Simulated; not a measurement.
TiTe2:
```yaml
crystal:
  lattice:
    - [3.79767, 0.00000, 0.00000]
    - [-1.89884, 3.28888, 0.00000]
    - [0.00000, 0.00000, 6.92755]
  atoms:
    - { symbol: Ti, position: [0.00000, 0.00000, 0.00000] }
    - { symbol: Te, position: [0.66667, 0.33333, 0.75433] }
    - { symbol: Te, position: [0.33333, 0.66667, 0.24567] }
```

Relaxed with plane-wave PAW r²SCAN. Indices refer to the conventional cell of P-3m1, a = 3.7977 Å, b = 3.7977 Å, c = 6.9276 Å, α = 90.00°, β = 90.00°, γ = 120.00°.

### Question
Simulate the powder diffraction pattern (Cu Kα, λ = 1.54184 Å; lines above 1 %) up to 2θ = 90°.

### Answer
Simulated powder pattern, Cu Kα, λ = 1.54184 Å (kinematic, ideal powder, no thermal factors, no anomalous dispersion; the 30 strongest lines at most, above 1 %, up to 2θ = 90°):

```json
[
 {"2θ (°)": "12.78", "d (Å)": "6.928", "I/Imax (%)": "8.8", "hkl": "(0001)"},
 {"2θ (°)": "25.72", "d (Å)": "3.464", "I/Imax (%)": "20", "hkl": "(0002)"},
 {"2θ (°)": "27.11", "d (Å)": "3.289", "I/Imax (%)": "7.7", "hkl": "(1 0 -1 0)"},
 {"2θ (°)": "30.08", "d (Å)": "2.971", "I/Imax (%)": "100", "hkl": "(0 1 -1 1)+(1 0 -1 1)"},
 {"2θ (°)": "37.72", "d (Å)": "2.385", "I/Imax (%)": "33", "hkl": "(0 1 -1 2)+(1 0 -1 2)"},
 {"2θ (°)": "47.91", "d (Å)": "1.899", "I/Imax (%)": "24", "hkl": "(1 1 -2 0)"},
 {"2θ (°)": "48.15", "d (Å)": "1.890", "I/Imax (%)": "27", "hkl": "(1 0 -1 3)+(0 1 -1 3)"},
 {"2θ (°)": "49.79", "d (Å)": "1.831", "I/Imax (%)": "1.4", "hkl": "(1 1 -2 1)"},
 {"2θ (°)": "52.86", "d (Å)": "1.732", "I/Imax (%)": "6.0", "hkl": "(0004)"},
 {"2θ (°)": "55.16", "d (Å)": "1.665", "I/Imax (%)": "15", "hkl": "(1 1 -2 2)"},
 {"2θ (°)": "55.91", "d (Å)": "1.644", "I/Imax (%)": "1.1", "hkl": "(2 0 -2 0)"},
 {"2θ (°)": "57.61", "d (Å)": "1.600", "I/Imax (%)": "15", "hkl": "(2 0 -2 1)+(0 2 -2 1)"},
 {"2θ (°)": "60.41", "d (Å)": "1.532", "I/Imax (%)": "1.9", "hkl": "(0 1 -1 4)+(1 0 -1 4)"},
 {"2θ (°)": "62.52", "d (Å)": "1.486", "I/Imax (%)": "7.1", "hkl": "(2 0 -2 2)+(0 2 -2 2)"},
 {"2θ (°)": "70.27", "d (Å)": "1.340", "I/Imax (%)": "8.6", "hkl": "(0 2 -2 3)+(2 0 -2 3)"},
 {"2θ (°)": "74.09", "d (Å)": "1.280", "I/Imax (%)": "13", "hkl": "(1 1 -2 4)"},
 {"2θ (°)": "74.28", "d (Å)": "1.277", "I/Imax (%)": "7.0", "hkl": "(0 1 -1 5)+(1 0 -1 5)"},
 {"2θ (°)": "78.11", "d (Å)": "1.224", "I/Imax (%)": "13", "hkl": "(1 2 -3 1)+(2 1 -3 1)"},
 {"2θ (°)": "82.43", "d (Å)": "1.170", "I/Imax (%)": "6.4", "hkl": "(1 2 -3 2)+(2 1 -3 2)"},
 {"2θ (°)": "89.37", "d (Å)": "1.096", "I/Imax (%)": "4.1", "hkl": "(3 0 -3 0)"},
 {"2θ (°)": "89.55", "d (Å)": "1.095", "I/Imax (%)": "9.5", "hkl": "(2 1 -3 3)+(1 2 -3 3)"}
]
```

The cell was relaxed with r²SCAN under the symmetry of its start. No spin polarisation was allowed. A crystal of weakly bound layers computed without a dispersion correction: the cell and the soft elastic constants depend strongly on that. Spin–orbit coupling is left out wherever it is not named.

Potentials: the earlier of the program's two PAW sets.
